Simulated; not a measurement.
# Nb₂B: competing structures

Level of theory: DFT PBE, scalar-relativistic, plane waves, PAW. All cells share a 420 eV cutoff and Γ-centred k meshes spaced at most about 0.3 Å⁻¹ (about 0.25 or finer for metals, 2π included). No spin polarisation.

The zero of energy is the elements' standard structures at the same level; no fitted shifts are applied.

Temperature and zero-point effects are left out. The comparison covers the computed candidates alone.

Invented guesses were relaxed alike, and ends that match in structure were merged. ΔE counts from the first row. Coordination counts B atoms around Nb (those within 1.25 times the shortest such distance or 1.15 times the sum of covalent radii; the shortest distance is added where it is long for a bond; a slash parts the counts of unlike sites). The ends were matched against large subsets of the Crystallography Open Database and the Materials Project, so a missing match doesn't prove that a structure is unreported.

| # | reached from | type and space group | atoms | Å³/atom | coordination | ΔE (meV/atom) | gap on mesh (eV) | in databases |
| --- | --- | --- | --- | --- | --- | --- | --- | --- |
| 1 | Lu2C type (R-3m) | anti-cadmium chloride, R-3m (No. 166) | 3 | 15.0 | Nb 3 | 0 | 0.00 | no match |
| 2 | Li2S type (Fm-3m) | anti-fluorite, Fm-3m (No. 225) | 3 | 14.9 | Nb 4 | 189 | 0.00 | no match |
| 3 | In2Bi type (P6_3/mmc) | Ni2In, P6_3/mmc (No. 194) | 6 | 13.9 | Nb 5/6 | 299 | 0.00 | no match |
| 4 | random cell | P6/mmm (No. 191) | 3 | 15.8 | Nb 3 | 1147 | 0.00 | no match |
| 5 | ordered superstructure of omega | P6/mmm (No. 191) | 3 | 15.0 | Nb 6 | 1231 | 0.00 | no match |
| 6 | DyNi2 type (Fd-3m) | cubic Laves (C15), Fd-3m (No. 227) | 6 | 16.6 | Nb 6 from 3.0 Å | 1754 | 0.00 | no match |

The lowest: Space group R-3m (No. 166), trigonal, a = 3.283 Å, c = 14.505 Å. Nb has 3 B at 2.25 Å, 6 Nb at 3.07–3.08 Å and 6 Nb at 3.28 Å; B is surrounded by 6 Nb at 2.25 Å. Its energy over the elements is −0.29 eV/atom. Whether it is stable depends on the other phases of the system, which aren't compared here. An observed structure of this formula, if there is one, may be missing.

```
Nb B
1.0
     1.64139    0.94766    4.83513
    -1.64139    0.94766    4.83513
     0.00000   -1.89532    4.83513
Nb B
2 1
Direct
  0.24970 0.24970 0.24970
  0.75030 0.75030 0.75030
  0.50000 0.50000 0.50000
```

The second: Space group Fm-3m (No. 225), cubic, a = 5.634 Å. Around Nb lie 4 B at 2.44 Å and 6 Nb at 2.82 Å; around B lie 8 Nb at 2.44 Å. Counting B atoms around Nb, the first has Nb 3 and the second has Nb 4. Cells relaxed within their symmetry can be saddle points.

```cif
data_structure
_symmetry_space_group_name_H-M 'P 1'
_symmetry_Int_Tables_number 1
_cell_length_a 3.9839
_cell_length_b 3.9839
_cell_length_c 3.9839
_cell_angle_alpha 60.000
_cell_angle_beta 60.000
_cell_angle_gamma 60.000
_cell_volume 44.71
loop_
_atom_site_label
_atom_site_type_symbol
_atom_site_fract_x
_atom_site_fract_y
_atom_site_fract_z
_atom_site_occupancy
Nb1 Nb 0.25000 0.25000 0.25000 1
Nb2 Nb 0.75000 0.75000 0.75000 1
B1 B 0.00000 0.00000 0.00000 1
```

Some types were kept out of the candidates beforehand, so the set may lack a known form.
